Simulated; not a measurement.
Input file for the program:

Input:
```yaml
crystal:
  lattice:
    - [2.2911900021, -6.9297478309, 0.0]
    - [2.2911900021, 6.9297478309, 0.0]
    - [0.0, 0.0, 6.7786605344]
  atoms:
    - { symbol: La, position: [0.9530053321, 0.0469946679, 0.25] }
    - { symbol: La, position: [0.0469946679, 0.9530053321, 0.75] }
    - { symbol: La, position: [0.7737431453, 0.2262568547, 0.75] }
    - { symbol: La, position: [0.2262568547, 0.7737431453, 0.25] }
    - { symbol: Ge, position: [0.5994467066, 0.4005532934, 0.443451262] }
    - { symbol: Ge, position: [0.4005532934, 0.5994467066, 0.556548738] }
    - { symbol: Ge, position: [0.4005532934, 0.5994467066, 0.943451262] }
    - { symbol: Ge, position: [0.5994467066, 0.4005532934, 0.056548738] }
kpoints:
  mp_grid: { grid: [10, 10, 6] }
  band_path:
    path:
      - [[0.0, 0.0, 0.0], [-0.5, 0.5, 0.0], [-0.2773292276, 0.7226707724, 0.0]]  # Γ-Y-C_0
      - [[0.2773292276, 0.2773292276, 0.0], [0.0, 0.0, 0.0], [0.0, 0.0, 0.5], [0.2773292276, 0.2773292276, 0.5]]  # Σ_0-Γ-Z-A_0
      - [[-0.2773292276, 0.7226707724, 0.5], [-0.5, 0.5, 0.5], [-0.5, 0.5, 0.0]]  # E_0-T-Y
      - [[0.0, 0.0, 0.0], [0.0, 0.5, 0.0], [0.0, 0.5, 0.5], [0.0, 0.0, 0.5], [-0.5, 0.5, 0.5]]  # Γ-S-R-Z-T
    npoints: 10
hamiltonian:
  xc: r2scan
  pseudopotentials: { paw: { folder: ./paw }, kind: paw }
scf:
  n_extra_bands: 16
  convergence: { dr2_threshold: 0.0000000001 }
  occupations: { method: gaussian, width: 0.05 }
checkpoint: { write: metal.run }
output:
  forces: true
  stress: true
  eigenvalues: true
  cutoff_correction: 700 eV
  dos:
    e_range: [-15.0, 12.0]
    de: 0.05
    nscf_kmesh: { grid: [14, 14, 9] }
    projected: { site_lists: { cell: [Ge, La] } }
```

Output (shortened):

```
La: projections on atomic orbitals take those of the free atom [Kr 4d10] 4f0 5s2 5p6 5d1 6s2, of charge +0.00 (hamiltonian.pseudopotentials.projection_atoms) …
Pseudopotential: La, paw, valence charge 11
Pseudopotential: Ge, paw, valence charge 14
Functional definition: r2SCAN
Crystal: 8 atoms, lattice volume = 215.255 Å³
Basis set: ecut = 500 eV, 5493 PW (Γ), exchange–correlation on 216×216×200 points (64 copies of the dense FFT grid, shifted against one another)
Bands: 66, of which v1, the nominal top of the filled ones, is band 50 counted from 1 (49 counted from 0)
Symmetry: 8 space group operations
Space group: Cmcm (ITA 63), of the structure as read, at distance tolerance 6.0e-5 Å
k-points: 124 of 600
SCF iter   1: F=—  HF=-42279.705106 eV  |F-HF|=—  |Δ(HF+E_count)|=         —  Δρ=3.90e-2  dr2=6.64e0  dr2_τ=3.70e-2  ethr=3.10e-3  ⟨swp⟩=7.0  Hψ=35274  notcnv=0  defer=48
preconditioner: auto → Kerker (q_TF=auto, 2.401 Å⁻¹)
SCF iter   2: F=—  HF=-42278.925823 eV  |F-HF|=—  |Δ(HF+E_count)|=   7.79e-1  Δρ=2.18e-2  dr2=1.83e0  dr2_τ=7.14e-3  ethr=3.10e-3  ⟨swp⟩=3.3  Hψ=16506  notcnv=0  defer=1278
SCF iter   3: F=—  HF=-42278.715515 eV  |F-HF|=—  |Δ(HF+E_count)|=   2.10e-1  Δρ=7.42e-3  dr2=1.91e-1  dr2_τ=1.30e-3  ethr=1.83e-3  ⟨swp⟩=3.2  Hψ=13983  notcnv=0  defer=1278
SCF iter   4: F=—  HF=-42278.660522 eV  |F-HF|=—  |Δ(HF+E_count)|=   5.50e-2  Δρ=2.65e-3  dr2=2.09e-2  dr2_τ=1.66e-4  ethr=1.91e-4  ⟨swp⟩=3.5  Hψ=15208  notcnv=0  defer=1278
SCF iter   5: F=—  HF=-42278.671054 eV  |F-HF|=—  |Δ(HF+E_count)|=   1.05e-2  Δρ=8.78e-4  dr2=3.70e-3  dr2_τ=5.62e-5  ethr=2.09e-5  ⟨swp⟩=3.2  Hψ=14710  notcnv=0  defer=1295
SCF iter   6: F=—  HF=-42278.672045 eV  |F-HF|=—  |Δ(HF+E_count)|=   9.91e-4  Δρ=3.44e-4  dr2=5.44e-4  dr2_τ=3.23e-6  ethr=3.70e-6  ⟨swp⟩=3.0  Hψ=13335  notcnv=0  defer=1289
SCF iter   7: F=—  HF=-42278.672207 eV  |F-HF|=—  |Δ(HF+E_count)|=   1.62e-4  Δρ=9.85e-5  dr2=6.85e-5  dr2_τ=1.17e-6  ethr=5.44e-7  ⟨swp⟩=2.0  Hψ=12617  notcnv=0  defer=1289
SCF iter   8: F=—  HF=-42278.672225 eV  |F-HF|=—  |Δ(HF+E_count)|=   1.78e-5  Δρ=4.61e-5  dr2=1.11e-5  dr2_τ=8.72e-8  ethr=6.85e-8  ⟨swp⟩=2.0  Hψ=12579  notcnv=0  defer=1289
SCF iter  14: F=-42278.672228 eV  HF=-42278.672228 eV  |F-HF|=7.28e-12  |Δ(HF+E_count)|=  1.46e-10  Δρ=8.02e-8  dr2=1.60e-11  dr2_τ=1.62e-13  ethr=1.00e-12  ⟨swp⟩=22.9  Hψ=56387  notcnv=0
SCF 1 converged in 14 iterations: F = -42278.672228 eV  dr2 = 1.60e-11
NSCF: frozen V_eff on 114 k-points
NSCF: frozen V_eff on 285 k-points
SCF converged after 14 iterations
Free energy (F): -42278.672228 eV
Harris-Foulkes:  -42278.672228 eV  (|F-HF|=7.28e-12)
Internal energy: -42278.665695 eV  (E = F + TS)
E sigma→0 (E₀):  -42278.668962 eV
Entropy (-TS):   -0.006533 eV (-0.817 meV/atom)
Estimated correction to a cutoff of 700 eV: -0.008506 eV
Fermi energy:    11.398077 eV
--- Per-component energies (eV) ---
  E_band       = -635.230294
  E_kinetic    = 1114.528066
  E_local      = -10455.435158  (includes V_loc(G=0)·N_el)
  E_nonlocal   = 1210.875156
  E_hartree    = 4923.197119
  E_xc         = -805.765831
  E_vxc        = -905.344686  (∫ρ·V_xc dr)
  E_paw        = -29853.447018  (= ΣΔE_a)
  E_vpaw       = -1492.017101  (= ΣTr[D̂ρ^β])
  E_aug_tail   = -0.000019  (compensation charges beyond the density's cutoff)
  E_vtau       = 45.769071  (kinetic-family band-sum trace: ∫τ·v_τ [+ j·A + Jᵃ·Aᵃ] dr)
  E_ewald      = -8408.547860
  E_core_change = -4.070151  (= ΣΔE_core)
  E_smearing   = -0.006533  (= −TS)
  E_closure    =  0.000000  (closes the sum)
  Σ components = -42278.672228   (vs F -42278.672228, Δ=0.00e0)
  [band-id]    e_kinetic+e_local+e_nonlocal+2·e_hartree+e_vxc+e_vpaw+e_augmentation_tail+e_vtau = -635.230431   (vs E_band -635.230294, Δ=-1.38e-4)
--- Forces (eV/Å), atoms counted from 1 ---
  atom   1  La     0.00000000    -0.00004875     0.00000000
  atom   2  La     0.00000000     0.00004875     0.00000000
  atom   3  La     0.00000000     0.00010487     0.00000000
  atom   4  La     0.00000000    -0.00010487     0.00000000
  atom   5  Ge     0.00000000    -0.00048295    -0.00042126
  atom   6  Ge     0.00000000     0.00048295     0.00042126
  atom   7  Ge     0.00000000     0.00048295    -0.00042126
  atom   8  Ge     0.00000000    -0.00048295     0.00042126
  max |Σ_I F_I| component: 1.08e-19 eV/Å
--- Stress (GPa, compression-positive) ---
        0.001645       0.000000       0.000000
        0.000000      -0.004521       0.000000
        0.000000       0.000000      -0.003317
  P = ⅓ Tr σ = -0.0021 GPa (-0.021 kbar)
--- Band table (eV; the first three rows and the last of 124) ---
  k-point 0: bands = ["-22.5355", "-22.4303", "-22.4045", "-22.3649", "-13.3915", "-13.3775", "-13.3345", "-13.3316", "-13.3070", "-13.2994", "-13.2931", "-13.2877", "-13.2652", "-13.2601", "-13.2560", "-13.2543", "-13.2392", "-13.2388", "-13.2319", …
  k-point 1: bands = ["-22.5285", "-22.4373", "-22.4019", "-22.3676", "-13.3898", "-13.3772", "-13.3362", "-13.3354", "-13.3017", "-13.2986", "-13.2928", "-13.2859", "-13.2652", "-13.2610", "-13.2568", "-13.2562", "-13.2389", "-13.2387", "-13.2313", …
  k-point 2: bands = ["-22.5093", "-22.4566", "-22.3948", "-22.3751", "-13.3854", "-13.3775", "-13.3409", "-13.3398", "-13.2963", "-13.2928", "-13.2915", "-13.2825", "-13.2645", "-13.2634", "-13.2613", "-13.2592", "-13.2384", "-13.2383", "-13.2297", …
  k-point 123: bands = ["-22.4645", "-22.4645", "-22.4041", "-22.4041", "-13.3802", "-13.3802", "-13.3428", "-13.3428", "-13.2941", "-13.2941", "-13.2840", "-13.2840", "-13.2638", "-13.2638", "-13.2626", "-13.2626", "-13.2377", "-13.2377", "-13.2269", …
```

Cost: roughly 18 core-minutes on shared cores.

The first step of the workflow began from a Materials Project structure, measured or hypothetical; the Crystallography Open Database files this formula in space group No. 63, but the cells were not matched. Its standing as an ambient phase is unchecked. Symmetry was held in the r²SCAN relaxation; whether a distortion lowers the energy is not shown. Spin–orbit coupling is left out wherever it is not named.

Potentials: the earlier of the program's two PAW sets. The files were generated under PBE; for other functionals the program regenerates the frozen cores, and for LDA and PBEsol the local potential too.

The program is a plane-wave DFT code.
